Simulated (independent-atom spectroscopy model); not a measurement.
## X-ray reflectivity of Ag / Si

Model calculation of the specular X-ray reflectivity by Parratt recursion with Névot-Croce roughness and Henke factors; no beam divergence or background; θ is the grazing angle of incidence, not 2θ. Photon energy 8047.8 eV; layers from the top.

| layer | density (g/cm³) | thickness (nm) | roughness of its top (nm) |
| --- | --- | --- | --- |
| Ag | 10.27 | 2.16 | 0.41 |
| Si | 2.33 | substrate | 0.35 |

```tsv
θ (°)	log₁₀ R
0.1	-0.02
0.15	-0.04
0.2	-0.07
0.25	-0.43
0.3	-0.67
0.35	-0.85
0.4	-0.99
0.45	-1.12
0.5	-1.24
0.55	-1.35
0.6	-1.45
0.65	-1.55
0.7	-1.65
0.75	-1.74
0.8	-1.84
0.85	-1.93
0.9	-2.03
0.95	-2.12
1	-2.21
1.05	-2.31
1.1	-2.41
1.15	-2.51
1.2	-2.61
1.25	-2.71
1.3	-2.82
1.35	-2.93
1.4	-3.05
1.45	-3.17
1.5	-3.30
1.55	-3.43
1.6	-3.57
1.65	-3.72
1.7	-3.88
1.75	-4.06
1.8	-4.25
1.85	-4.47
1.9	-4.73
1.95	-5.03
2	-5.43
2.05	-5.98
2.1	-6.53
2.15	-6.10
2.2	-5.69
2.25	-5.44
2.3	-5.28
2.35	-5.17
2.4	-5.09
2.45	-5.04
2.5	-5.00
2.55	-4.98
```

The reflectivity stays below one half from 0.25° on. Away from its ends the grid shows 1 minimum deeper than 0.02 in log₁₀ R, and log₁₀ R is -5.0 at 2.55°.
